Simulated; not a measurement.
A run. Input:

Input:
```yaml
crystal:
  lattice:
    - [3.8734355186, 0.0, 0.0]
    - [0.0, 3.8734355186, 0.0]
    - [0.0, 0.0, 7.7292548266]
  atoms:
    - { symbol: Nb, position: [0.0, 0.5, 0.7102666804], spin: -0.21 }
    - { symbol: Nb, position: [0.5, 0.0, 0.2897333196], spin: -0.21 }
    - { symbol: Sn, position: [0.0, 0.0, 0.0], spin: 0.02 }
    - { symbol: Sn, position: [0.5, 0.5, 0.0], spin: 0.02 }
    - { symbol: S, position: [0.5, 0.0, 0.621753504], spin: 0.0 }
    - { symbol: S, position: [0.0, 0.5, 0.378246496], spin: 0.0 }
kpoints:
  mp_grid: { grid: [11, 11, 6] }
hamiltonian:
  xc: r2scan
  pseudopotentials: { paw: { folder: ./paw }, kind: paw }
magnetization: { spin_polarized: true }
scf:
  occupations: { method: gaussian, width: 0.05 }
checkpoint: { read: metal.run }
output: { write_density: true, elf: true, volumetric_format: npy }
basis: { fft_grid_basis: typed }
```

Output (shortened):

```
Pseudopotential: Nb, paw, valence charge 13
Pseudopotential: Sn, paw, valence charge 14
Pseudopotential: S, paw, valence charge 6
Functional definition: r2SCAN
Crystal: 6 atoms, lattice volume = 115.966 Å³
Basis set: ecut = 500 eV, 2881 PW (Γ), exchange–correlation on 120×120×240 points (64 copies of the dense FFT grid, shifted against one another)
Bands: 46, of which v1, the nominal top of the filled ones, is band 33 counted from 1 (32 counted from 0)
Symmetry: 16 space group operations
Space group: P4/nmm (ITA 129), of the structure as read, at distance tolerance 4.9e-5 Å
k-points: 84 of 726
Stability of the state it starts from, as read at its close in the collinear treatment (another_mixer)
Starting moments: Σ|m| = 0.46 μB on 4 of 6 sites; this step starts from the density that it was given
iter 1 solved again at ethr=4.95e-8 eV; its pass at ethr=3.10e-3 eV (dr2=3.26e-5 eV) is discarded
SCF iter   1: F=—  HF=-23017.890307 eV  |F-HF|=—  |Δ(HF+E_count)|=         —  Δρ=3.49e-7 (↑3.49e-7 ↓2.90e-7)  dr2=3.21e-10  dr2_τ=2.01e-11  dr2_m=1.91e-11  M=-0.381 μB ∫|m|=0.456 μB  β_m=1.20  ethr=4.95e-8  ⟨swp⟩=4.7  Hψ=59933  notcnv=0
preconditioner: auto → Kerker (q_TF=auto, 2.484 Å⁻¹)
spin=Collinear: Kerker preconditioning applied to the charge; magnetization (m = ρ↑ − ρ↓) channel mixes plain (no charge-response kernel on spin).
SCF iter   2: F=-23017.890307 eV  HF=-23017.890307 eV  |F-HF|=5.46e-11  |Δ(HF+E_count)|=   2.55e-7  Δρ=1.39e-7 (↑1.39e-7 ↓1.07e-7)  dr2=3.79e-11  dr2_τ=8.04e-12  dr2_m=5.46e-12  M=-0.381 μB ∫|m|=0.456 μB  ethr=1.00e-12  ⟨swp⟩=9.4  Hψ=31607  notcnv=0
SCF 1 converged in 2 iterations: F = -23017.890307 eV  dr2 = 3.79e-11
Stability not checked (another_mixer)
SCF converged after 2 iterations
Magnetization: -0.3808 μB (32.8096 up, 33.1904 down)
Absolute magnetization: 0.4565 μB (∫|ρ↑−ρ↓|, with the PAW one-centre terms)
Spin contamination: 0.0056 ħ² per cell (⟨S²⟩ above its minimum at these occupations)
Per-site moments (μB) at R_I (Å): [(-0.14261799062303115, 1.0585858027809578), (-0.1426179906230312, 1.0585858027809578), (0.010720273499721315, 1.129809665197493), (0.010720273499721251, 1.129809665197493), (-0.005547576633397668, 1.0585858027809578), …
Free energy (F): -23017.890307 eV
Harris-Foulkes:  -23017.890307 eV  (|F-HF|=5.46e-11)
Internal energy: -23017.887434 eV  (E = F + TS)
E sigma→0 (E₀):  -23017.888871 eV
Entropy (-TS):   -0.002872 eV (-0.479 meV/atom)
Fermi energy:    14.185189 eV
--- Per-component energies (eV) ---
  E_band       = -325.733645
  E_kinetic    = 1288.775147
  E_local      = -4058.400399  (includes V_loc(G=0)·N_el)
  E_nonlocal   = 549.778226
  E_hartree    = 1783.896120
  E_xc         = -717.250427
  E_vxc        = -790.591654  (∫ρ·V_xc dr)
  E_paw        = -16224.499181  (= ΣΔE_a)
  E_vpaw       = -929.582050  (= ΣTr[D̂ρ^β])
  E_aug_tail   = 0.000245  (compensation charges beyond the density's cutoff)
  E_vtau       = 46.494545  (kinetic-family band-sum trace: ∫τ·v_τ [+ j·A + Jᵃ·Aᵃ] dr)
  E_ewald      = -5641.053415
  E_core_change = 0.866249  (= ΣΔE_core)
  E_smearing   = -0.002872  (= −TS)
  E_closure    = 0.000000  (closes the sum)
  Σ components = -23017.890307   (vs F -23017.890307, Δ=0.00e0)
  [band-id]    e_kinetic+e_local+e_nonlocal+2·e_hartree+e_vxc+e_vpaw+e_augmentation_tail+e_vtau = -325.733700   (vs E_band -325.733645, Δ=-5.53e-5)
--- Band table (eV; the first three rows and the last of 168) ---
  k-point 0 ↑: bands = ["-43.6597", "-43.6584", "-19.0103", "-18.9802", "-18.9658", "-18.9658", "-18.9609", "-18.9609", "-9.3701", "-9.0450", "-8.8215", "-8.6846", "-8.6846", "-8.3650", "-8.3650", "-8.3266", "-8.2763", "-8.0169", "-1.2321", "0.1193", …
  k-point 1 ↑: bands = ["-43.6597", "-43.6584", "-19.0094", "-18.9811", "-18.9661", "-18.9661", "-18.9607", "-18.9607", "-9.3701", "-9.0450", "-8.8214", "-8.6846", "-8.6846", "-8.3650", "-8.3650", "-8.3266", "-8.2763", "-8.0169", "-1.2024", "0.0696", …
  k-point 2 ↑: bands = ["-43.6597", "-43.6584", "-19.0076", "-18.9830", "-18.9665", "-18.9665", "-18.9602", "-18.9602", "-9.3701", "-9.0449", "-8.8214", "-8.6846", "-8.6846", "-8.3650", "-8.3650", "-8.3266", "-8.2763", "-8.0169", "-1.1361", "-0.0357", …
  k-point 83 ↓: bands = ["-43.7888", "-43.7888", "-19.2045", "-19.2044", "-19.1986", "-19.1982", "-19.0719", "-19.0715", "-9.0346", "-9.0130", "-8.7301", "-8.7239", "-8.6206", "-8.6058", "-8.3374", "-8.3307", "-8.2535", "-8.2373", "-0.0459", "-0.0180", …
```

Cost: roughly 60 core-seconds on shared cores.

The start of the workflow was typed in or built on a structure type; neither database checked (COD, Materials Project) lists it. Its standing as an ambient phase is unchecked. The cell was relaxed with r²SCAN under the symmetry of its start; its stability against distortions is not shown here. Magnetic state: ferromagnetic, chosen from 3 collinear starts compared on coarse meshes (ties went to the first, and starts can fall back to one state), not a proven ground state. Other orbital occupations within this spin state were not tried. No Hubbard U is applied. The size of the small moment is not shown to be converged: on a 9×9×5 mesh, in a slightly larger cell, it was 0.28 μB per cell. Spin–orbit coupling is left out wherever it is not named.

Potentials: the earlier of the program's two PAW sets. The files were generated under PBE; for other functionals the program regenerates the frozen cores, and for LDA and PBEsol the local potential too.

The program is a plane-wave DFT code.
